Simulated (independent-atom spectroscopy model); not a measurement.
## X-ray reflectivity of MoS₂ / NiO / TiO₂ / Si

Model calculation of the specular X-ray reflectivity by Parratt recursion with Névot-Croce roughness and Henke factors; no beam divergence or background; θ is the grazing angle of incidence, not 2θ. Photon energy 8047.8 eV; layers from the top.

| layer | density (g/cm³) | thickness (nm) | roughness of its top (nm) |
| --- | --- | --- | --- |
| MoS₂ | 4.68 | 3.24 | 0.32 |
| NiO | 6.66 | 3.86 | 0.46 |
| TiO₂ | 3.93 | 32.5 | 0.8 |
| Si | 2.33 | substrate | 0.45 |

(θ (°), log₁₀ R): (0.070, -0.01), (0.090, -0.01), (0.110, -0.01), (0.130, -0.02), (0.150, -0.02), (0.170, -0.02), (0.190, -0.03), (0.210, -0.03), (0.230, -0.04), (0.250, -0.05), (0.270, -0.07), (0.290, -0.17), (0.310, -0.40), (0.330, -0.40), (0.350, -0.61), (0.370, -0.81), (0.390, -0.78), (0.410, -0.85), (0.430, -1.10), (0.450, -1.34), (0.470, -1.34), (0.490, -1.35), (0.510, -1.53), (0.530, -1.87), (0.550, -2.16), (0.570, -2.12), (0.590, -2.13), (0.610, -2.37), (0.630, -2.98), (0.650, -3.89), (0.670, -3.28), (0.690, -3.24), (0.710, -3.91), (0.730, -4.17), (0.750, -3.21), (0.770, -2.98), (0.790, -3.07), (0.810, -3.37), (0.830, -3.32), (0.850, -2.98)

The reflectivity stays below one half from 0.31° on. Away from its ends the grid shows 5 minima deeper than 0.02 in log₁₀ R, and log₁₀ R is -3.0 at 0.85°.
